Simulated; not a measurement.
A window passes light between its electronic edge and the onset of multiphonon absorption; heavy ions push the second out, at a cost in hardness.

sapphire serves as the reference. The long-wave limit is put at 2 times the highest longitudinal optical frequency, where two-phonon absorption ends; thick plates already absorb at somewhat shorter wavelengths.

Methods, by column: gap: HSE06, on its own or a semilocal cell; ω_LO: LDA, linear response at the zone centre; ε∞: LDA, linear response, mean over directions (which differ by under 30 %); shear modulus: r²SCAN, elastic tensor, Hill average. Cells of the HSE06 gaps: its own cell for sapphire, α-cristobalite SiO2, polar orthorhombic HfO2; the r²SCAN cell for MgS, Si3N4 (I-43d, cI28).

Runs started from generated or typed cells of the structure named: sapphire (for some of its values); MgS (for some of its values). No claim is made that these are known or stable phases: Si3N4 (I-43d, cI28). Over 15 meV/atom above the lowest phase of their formula at hand: MgS (31 meV/atom, r²SCAN), polar orthorhombic HfO2 (21 meV/atom, r²SCAN), Si3N4 (I-43d, cI28) (100 meV/atom, r²SCAN). Spin–orbit coupling is left out unless named; in separate runs it moves the gap by polar orthorhombic HfO2 −0.05 eV (r²SCAN).

| crystal | E_g (eV) | ω_LO (cm⁻¹) | ε∞ | shear modulus (GPa) |
|---|---|---|---|---|
| sapphire (α-Al2O3), reference | 8.16 | 898 | 3.23 | 165 |
| α-cristobalite SiO2 | 7.40 | 1239 | 2.32 | 42.6 |
| MgS (zinc blende) | 4.53 | 431 | 4.19 | 21.2 |
| polar orthorhombic HfO2 (Pca2₁) | 6.08 | 792 | 5.15 | 119 |
| Si3N4 (I-43d, cI28) | 5.51 | 1095 | 4.67 | – |

The figures follow from the printed values by these rules: short edge = 1.2398 μm·eV/E_g; long limit = 10⁴/(2 ω_LO); octaves = log₂(long/short); Fresnel loss = ((n − 1)/(n + 1))², n = √ε∞.

**Question.** Work out short-wave edge, long-wave limit, octaves and loss per surface for Si3N4 (I-43d, cI28).

**Answer.** 
short-wave edge: 1.2398/5.51 = 0.2250 μm; long-wave limit: 10⁴/(2 × 1095) = 4.566 μm; octaves: log₂(4.566/0.2250) = 4.3; loss per surface: 100 × ((√4.67 − 1)/(√4.67 + 1))² = 13.5 %.

**Question.** Which order results for long-wave limit (highest first)?

**Answer.** The same steps for every row:

```csv
crystal,short-wave edge (μm),long-wave limit (μm),octaves,loss per surface (%)
"sapphire (α-Al2O3), reference",0.1519,5.568,5.2,8.1
α-cristobalite SiO2,0.1675,4.036,4.6,4.3
MgS (zinc blende),0.2737,11.60,5.4,11.8
polar orthorhombic HfO2 (Pca2₁),0.2039,6.313,5.0,15.1
"Si3N4 (I-43d, cI28)",0.2250,4.566,4.3,13.5
```

By long-wave limit (highest first): MgS (11.60 ± 0.35), polar orthorhombic HfO2 (6.313 ± 0.19), sapphire (5.568 ± 0.17), Si3N4 (I-43d, cI28) (4.566 ± 0.14), α-cristobalite SiO2 (4.036 ± 0.12). The ± follows from allowances picked for this note (ω_LO 3 %), carried to first order and added in quadrature; ≈ joins neighbours closer than their two ± added in quadrature. 2 of the 4 others clearly beat the reference on this figure.

Stability in moist air and impurity bands are not computed, and an indirect edge absorbs weakly at first. ε∞ is the long-wavelength electronic value; dispersion raises indices towards the gap. HSE06 gaps come from coarse meshes and special points. Where several phases of a formula are at hand, those over 0.1 eV/atom above the lowest were not drawn (by r²SCAN where it compared them, else by the largest value; a layered or molecular lowest phase counts only with a dispersion term); other phases could lie lower still. Crystals of Pb, Bi, Tl or Hg, those whose gap spin–orbit coupling moves by over 0.3 eV, and those of Te, I or Sb with no such test at hand were not drawn. Rows were sampled with a lean to familiar crystals, related or not, whatever their agreement with measurement; tables with many equal figures were not kept. Limits of the draw: gap over 1.2 eV, no hydrogen; for ε, a gap over 0.5 eV at its level, values under 300, no layered crystals; no unfamiliar magnets, and cubic perovskites only if shown or known to be stable. As a rule kept out of such tables: 4f compounds, open-shell compounds run without a Hubbard term, cells found unstable in the tests at hand, cells close to a higher symmetry, and runs set to a pressure or over 12 % in volume from the crystal's fullest run. A dash marks a value that is not given here.
